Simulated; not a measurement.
The relaxed structure here is a generated cell of Ta2N: the first start was made by placing the elements on the sites of a structure type, and the end was not matched to a known phase here, so it may be hypothetical.

The end point of a relaxation of Ta₂N. Space group Pnma (No. 62). Computed with r2SCAN (plane waves to 500 eV, PAW, scalar-relativistic).

```cif
data_N4Ta8
_chemical_formula_sum 'Ta8 N4'
_space_group_name_H-M_alt 'P 1'
_space_group_IT_number 1
_cell_length_a 7.11636
_cell_length_b 2.80338
_cell_length_c 7.84393
_cell_angle_alpha 90.000
_cell_angle_beta 90.000
_cell_angle_gamma 90.000
loop_
_space_group_symop_operation_xyz
  'x, y, z'
loop_
_atom_site_label
_atom_site_type_symbol
_atom_site_fract_x
_atom_site_fract_y
_atom_site_fract_z
_atom_site_occupancy
Ta1 Ta 0.00559 0.25000 0.30909 1
Ta2 Ta 0.50559 0.25000 0.19091 1
Ta3 Ta 0.99441 0.75000 0.69091 1
Ta4 Ta 0.49441 0.75000 0.80909 1
Ta5 Ta 0.68794 0.25000 0.51385 1
Ta6 Ta 0.18794 0.25000 0.98615 1
Ta7 Ta 0.31206 0.75000 0.48615 1
Ta8 Ta 0.81206 0.75000 0.01385 1
N1 N 0.25444 0.25000 0.71079 1
N2 N 0.75444 0.25000 0.78921 1
N3 N 0.74556 0.75000 0.28921 1
N4 N 0.24556 0.75000 0.21079 1
```

For Ta2N, the volume per atom is 13.04 Å³ and the band gap is no gap (metallic). The density of states at the Fermi level comes out as about 0.39 states/eV/atom (0.05 eV Fermi–Dirac broadening, 6×13×5 k-mesh), the shortest distances is N–Ta 2.21 Å; Ta–Ta 2.77 Å; N–N 2.80 Å and the k-mesh comes out as 6×13×5.

Band energies at high-symmetry points (eV from the Fermi level; labels of this space group; no spin-orbit coupling), from −5 eV up to 2.6 eV:

```json
[
 {"point": "Γ", "energies": "-4.79 -4.64 -4.37 -4.01 -3.78 -3.38 -3.34 -3.25 -2.81 -2.80 -2.57 -2.55 -2.40 -1.83 -1.76 -1.71 -1.42 -1.24 -0.58 -0.15 0.06 0.65 1.13 1.88 1.96 2.24 2.39"},
 {"point": "X", "energies": "-3.93 -3.93 -3.88 -3.88 -3.26 -3.26 -3.20 -3.20 -2.89 -2.89 -2.47 -2.47 -2.14 -2.14 -1.25 -1.25 -0.90 -0.90 -0.51 -0.51 1.60 1.60 1.98 1.98 2.30 2.30"},
 {"point": "S", "energies": "-3.43 -3.43 -3.43 -3.43 -1.79 -1.79 -1.79 -1.79 -1.33 -1.33 -1.33 -1.33 0.65 0.65 0.65 0.65 2.43 2.43 2.43 2.43"},
 {"point": "Y", "energies": "-3.59 -3.59 -2.94 -2.94 -2.65 -2.65 -2.21 -2.21 -1.47 -1.47 -0.99 -0.99 0.29 0.29 0.84 0.84 2.00 2.00 2.02 2.02"},
 {"point": "Z", "energies": "-4.70 -4.70 -4.62 -4.62 -4.10 -4.10 -3.27 -3.27 -3.02 -3.02 -3.01 -3.01 -2.47 -2.47 -1.61 -1.61 -1.42 -1.42 -0.88 -0.88 -0.26 -0.26 1.57 1.57 1.71 1.71 2.44 2.44"},
 {"point": "U", "energies": "-3.65 -3.65 -3.59 -3.59 -3.37 -3.37 -3.28 -3.28 -2.87 -2.87 -2.64 -2.64 -2.07 -2.07 -1.46 -1.46 -0.86 -0.86 -0.48 -0.48 1.89 1.89 2.05 2.05"},
 {"point": "R", "energies": "-3.39 -3.39 -3.39 -3.39 -1.33 -1.33 -1.33 -1.33 -0.98 -0.98 -0.98 -0.98 -0.20 -0.20 -0.20 -0.20 2.52 2.52 2.52 2.52"},
 {"point": "T", "energies": "-3.60 -3.60 -2.96 -2.96 -2.15 -2.15 -2.03 -2.03 -1.41 -1.41 -0.73 -0.73 -0.28 -0.28 1.11 1.11 1.71 1.71 1.94 1.94"}
]
```

No spin polarisation in the result.

The run could not lose the symmetry of its start: the end is stationary, and may be a saddle point rather than a minimum.
